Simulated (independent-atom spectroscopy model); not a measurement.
Simulated without chemical shifts from Dirac-Slater cross sections, dipole angular factors and TPP-2M paths; analyser transmission is flat. The TPP-2M gap parameter is set to 0, which shortens the paths if the solid is an insulator. Listed are full shells bound by more than 14 eV, with kinetic energy above 150 eV and area above 1 % of the strongest (a doublet is listed only if both partners pass the cuts on binding and kinetic energy, and then whole if its stronger partner passes 1 %); Auger lines and the 2s levels of N, O and F are left out, and shallow levels are bands in real solids. Conditions: photon energy 1486.7 eV, 60° between source and analyser; density 8.351 g/cm³.

Problem. Which composition gives this spectrum?

```
binding energy (eV)  relative intensity
               22.6                 4.0
               28.7                 1.9
               45.6                 2.1
               54.6                 9.4
               55.5                 6.5
              150.5                73.0
              160.7                20.3
              166.5                10.5
              229.6                 9.6
              284.1                25.5
              322.4                11.5
              396.0                 9.4
             1241.1               100.0
             1276.9                63.2
```

In this model the signal per atom, relative to the largest, is 1.00 for the peak at 1241.1, 0.203 for the peak at 160.7.

A. Tb₂Se₃
B. TbSe
C. Tb₂Se
D. TbSe₂

Solution. B. Assignments: 22.6 Tb 5p3/2, 28.7 Tb 5p1/2, 45.6 Tb 5s, 54.6 Se 3d5/2, 55.5 Se 3d3/2, 150.5 Tb 4d, 160.7 Se 3p3/2, 166.5 Se 3p1/2, 229.6 Se 3s, 284.1 Tb 4p3/2, 322.4 Tb 4p1/2, 396.0 Tb 4s, 1241.1 Tb 3d5/2, 1276.9 Tb 3d3/2. Intensity over signal per atom gives Tb 100.0/1.00 ≈ 100, Se 20.3/0.203 ≈ 100, in the ratio 1 : 1.
